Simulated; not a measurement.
## LiAt (space group P6_3mc, from a cell of LiI)

Method: PBEsol, scalar-relativistic; no spin polarisation; PAW, 600 eV, Γ-centred 6×6×4 mesh, 0.05 eV Gaussian smearing. The datasets are the program's generated set soft_2.

```
At Li
1.0
     4.65486    0.00000    0.00000
    -2.32743    4.03123    0.00000
     0.00000    0.00000    7.47291
At Li
2 2
Cartesian
  0.0000 2.6875 2.8189
  2.3274 1.3437 6.5553
  0.0000 2.6875 7.4564
  2.3274 1.3437 3.7199
```

The structure was built from a prototype; whether the compound forms in it isn't claimed.

Cell and atoms are those of this level's equilibrium.

Path: Γ–M–K–Γ–A–L–H–A | L–M | H–K, with Γ = (0.000, 0.000, 0.000), M = (0.500, 0.000, 0.000), K = (0.333, 0.333, 0.000), A = (0.000, 0.000, 0.500), L = (0.500, 0.000, 0.500), H = (0.333, 0.333, 0.500) in reciprocal vectors of the calculation's cell.

Problem. Is it a metal or an insulator, and if it has a gap, where are the band edges on this path?

Solution. An insulator with a gap of 3.07 eV on the path, the valence band topping at Γ and the conduction band bottoming at Γ; the smallest direct gap is 3.07 eV.

Bands as a text map, energy in eV from the Fermi level (dashes), each leg drawn with the same width:
```
  5.57 |*******   ***************  *****      ***   ******   ** *     *****
  5.14 |**********   * ****************                 **     **** **   * 
  4.71 |*****       *  ************* ******************** ******   *    *  
  4.29 |     ***  **    * *                                     *** * **   
  3.86 |   **   ***      * *                     **                ****    
  3.43 |  *  ********* ***  *          *       **  *****      *****    *** 
  3.00 |**  **        *   *  ********** *******         *********         *
  2.57 |   *                      **                        **             
  2.14 |  *                *    **                                         
  1.71 |**                  ****                                           
  1.29 |                                                                   
  0.86 |                                                                   
  0.43 |                                                                   
  0.00 |-------------------------------------------------------------------
 -0.43 |                                                                   
 -0.86 |                                                                   
 -1.29 |                                                                   
 -1.71 |******            ************                  **                 
 -2.14 |**** ******     **********    ******************* *************    
 -2.57 |  **************** *      **        ***     **     ********    ****
 -3.00 |   ****************         ****       *****   ***     ************
 -3.43 |    ***************      ***    **     ********      **************
 -3.86 |****  *****        ******         *****           *********        
 -4.29 |                                                                   
 -4.71 |                                                                   
 -5.14 |                                                                   
 -5.57 |                                                                   
 -6.00 |                                                                   
        Γ      M      K      Γ      A      L      H      AL       MH      K
```

Formal charges At⁻, Li⁺ balance and leave closed shells on every ion, so a band insulator is expected, and the gap is 3.07 eV.

Within 0.6 eV of the edges the projected states are 100 % At 6p at the top of the valence band and 75 % Li 2s at the bottom of the conduction band. The lowest excitation takes an electron from At back to Li, as in ionic insulators.

Kohn–Sham gaps of semilocal functionals lie under measured ones, often by a third or more. Scalar-relativistic only: spin–orbit splittings of the heavy atoms' levels are missing. The cutoff lies a little under the one recommended for one of the datasets.

Cost: a run of the PBEsol single point behind this (4 atoms in its input) took 58 s of wall time on 4 threads of Arm Neoverse N1, with a peak memory of 1.1 GiB. Launch command: `dft run input.yaml --threads 4 --pin off --max-ram 4096MiB --backend cpu --events-out ev --progress --plain --runs-dir out`. The host was shared, and the program was a development build.
